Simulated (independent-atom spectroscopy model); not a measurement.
# X-ray reflectivity of MgO / WSe₂ / SiO₂

Calculated: specular X-ray reflectivity by Parratt recursion with Névot-Croce roughness and Henke factors; no beam divergence or background; θ is the grazing angle of incidence, not 2θ. Photon energy 6930.3 eV; layers from the top.

| layer | density (g/cm³) | thickness (nm) | roughness of its top (nm) |
| --- | --- | --- | --- |
| MgO | 3.25 | 2.16 | 0.22 |
| WSe₂ | 8.24 | 23.9 | 0.44 |
| SiO₂ | 2.2 | substrate | 0.65 |

```tsv
θ (°)	log₁₀ R
0.09	-0.01
0.13	-0.01
0.17	-0.02
0.21	-0.03
0.25	-0.03
0.29	-0.04
0.33	-0.06
0.37	-0.09
0.41	-0.17
0.45	-0.49
0.49	-1.12
0.53	-0.96
0.57	-1.53
0.61	-2.11
0.65	-1.61
0.69	-1.74
0.73	-2.50
0.77	-2.92
0.81	-2.27
0.85	-2.30
0.89	-2.83
0.93	-5.84
0.97	-3.08
1.01	-2.87
1.05	-3.11
1.09	-3.85
1.13	-3.96
1.17	-3.57
1.21	-3.64
1.25	-3.93
1.29	-3.94
1.33	-3.86
1.37	-4.11
1.41	-4.84
1.45	-4.25
1.49	-3.87
1.53	-3.89
1.57	-4.39
1.61	-5.38
1.65	-4.20
1.69	-3.89
1.73	-3.97
1.77	-4.39
1.81	-4.69
1.85	-4.20
1.89	-3.99
1.93	-4.08
1.97	-4.40
2.01	-4.56
2.05	-4.28
2.09	-4.14
2.13	-4.23
2.17	-4.48
2.21	-4.60
2.25	-4.42
2.29	-4.33
2.33	-4.41
2.37	-4.62
2.41	-4.73
2.45	-4.61
```

The reflectivity stays below one half from 0.45° on. Away from its ends the grid shows 12 minima deeper than 0.02 in log₁₀ R, and log₁₀ R is -4.6 at 2.45°.
